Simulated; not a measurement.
According to DFT-HSE06 with PAW potentials, SrRuO$_{3}$ in the cubic perovskite structure (Pm-3m) relaxes to a = 3.923 Å. Sr has 12 nearest neighbours from 2.77 Å (cuboctahedral); Ru has 6 nearest neighbours from 1.96 Å (octahedral).

Electronic character: metallic (no gap). The magnetic state found is ferromagnetic. The net moment is 0.43 μB per atom.

The bulk modulus is 187 GPa. Bader charges are Sr +1.65, Ru +1.90, O -1.19 e.

The workflow started from a Materials Project entry (that database holds measured and hypothetical structures alike); the Crystallography Open Database copy checked does not list it. COD files the formula under space group No. 62. Its standing as an ambient phase is unchecked. The cell was relaxed with HSE06 under the symmetry of its start; its stability against distortions is not shown here. Magnetic state: ferromagnetic, chosen from 4 collinear starts compared on coarse meshes with r²SCAN (ties went to the first, and starts can fall back to one state), not a proven ground state. Other orbital occupations within this spin state were not tried. The hybrid run found no gap, on a coarse k-mesh. Scalar-relativistic: spin–orbit coupling is off unless named, which matters more the heavier the elements.

Potentials: the earlier of the program's two PAW sets. The files were generated under PBE; for other functionals the program regenerates the frozen cores, and for LDA and PBEsol the local potential too.
